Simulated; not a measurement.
A starting guess for VGe:

```xyz
6
Lattice="5.1260 0.0000 0.0000 -2.5630 4.4392 0.0000 0.0000 0.0000 4.1362" Properties=species:S:1:pos:R:3 pbc="T T T"
V      2.5630     0.0000     0.0000
V      1.2815     2.2196     0.0000
V     -1.2815     2.2196     0.0000
Ge     0.0000     0.0000     0.0000
Ge     0.0000     2.9595     2.0681
Ge     2.5630     1.4797     2.0681
```

Spin-polarised; directions of the starting spins, atom by atom: ↑ ↑ ↑ 0 0 0.

### Question
What pressure does PBE in a plane-wave PAW code find here?

### Answer
8.2 GPa.

### Question
Cell and atoms are relaxed under the start's symmetry. What changes?

### Answer
The volume grows by 5.6 % and the energy changes by -23 meV/atom; space group P6/mmm. Structure at the end of this first relaxation, on a coarse k-mesh:
```xyz
6
Lattice="5.1921 0.0000 0.0000 -2.5961 4.4965 0.0000 0.0000 0.0000 4.2566" Properties=species:S:1:pos:R:3 pbc="T T T"
V      2.5961     0.0000     0.0000
V      1.2980     2.2483     0.0000
V     -1.2980     2.2483     0.0000
Ge     0.0000     0.0000     0.0000
Ge     0.0000     2.9977     2.1283
Ge     2.5961     1.4988     2.1283
```

A made-up cell: these elements were put on the sites of a structure type; neither database checked (COD, Materials Project) lists it. Its standing as an ambient phase is unchecked. The cell was relaxed with PBE under the symmetry of its start; whether a distortion lowers the energy is not shown. The workflow began spin-polarised and lost its moments.

Potentials: the later of the program's two PAW sets.
